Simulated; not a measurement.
## Is this FeSiNi structure a true minimum?

It was relaxed at this level from a Materials Project cell.

Computed with DFT PBE, scalar-relativistic, plane waves, PAW. Plane waves to 420 eV, a k mesh through Γ of 8×10×6 on the computed 12-atom cell and Gaussian smearing (0.10 eV); collinear spin from starting moments 1.8 1.8 1.8 1.8 0.0 0.0 0.0 0.0 0.1 0.1 0.1 0.1 μB.

The cell below (12 atoms, space group Pnma (No. 62)) is relaxed within its symmetry.

```cif
data_structure
_symmetry_space_group_name_H-M 'P 1'
_symmetry_Int_Tables_number 1
_cell_length_a 5.4931
_cell_length_b 3.6221
_cell_length_c 6.8584
_cell_angle_alpha 90.000
_cell_angle_beta 90.000
_cell_angle_gamma 90.000
_cell_volume 136.46
loop_
_atom_site_label
_atom_site_type_symbol
_atom_site_fract_x
_atom_site_fract_y
_atom_site_fract_z
_atom_site_occupancy
Fe1 Fe 0.53480 0.25000 0.81907 1
Fe2 Fe 0.03480 0.25000 0.68093 1
Fe3 Fe 0.46520 0.75000 0.18093 1
Fe4 Fe 0.96520 0.75000 0.31907 1
Si1 Si 0.74070 0.25000 0.12403 1
Si2 Si 0.24070 0.25000 0.37597 1
Si3 Si 0.25930 0.75000 0.87597 1
Si4 Si 0.75930 0.75000 0.62403 1
Ni1 Ni 0.64815 0.25000 0.44239 1
Ni2 Ni 0.14815 0.25000 0.05761 1
Ni3 Ni 0.35185 0.75000 0.55761 1
Ni4 Ni 0.85185 0.75000 0.94239 1
```

For the test it was strained at random (σ = 1.5 % a component), the atoms were moved at random (σ = 0.10 Å), and all was relaxed again on a coarse 6×4×4 mesh (in the run’s order of axes) with 0.20 eV smearing, with no symmetry imposed.

Another magnetic order may lie lower.

Question: Is the structure stable against such a distortion?

Answer: It returns, within 1 meV/atom of the unmoved cell on that mesh and with the same symmetry when read at 0.1 Å. No instability shows in this cell; modes of other wave vectors, which need another repeat, aren't tested.

Wall-clock times with 12 atoms in the input, where recorded: PBE single point, 15 s; PBE cell relaxation (2 runs), 3.7 to 5.8 min each. They ran on 4 threads of Intel Xeon 6975P-C (Granite Rapids). Launch command: `dft run input.yaml --threads 4 --pin off --max-ram 8192MiB --backend cpu --events-out ev --progress --plain --runs-dir out`. This isn't a like-for-like benchmark. The hosts were shared, so the times are rough. The program was a development build.
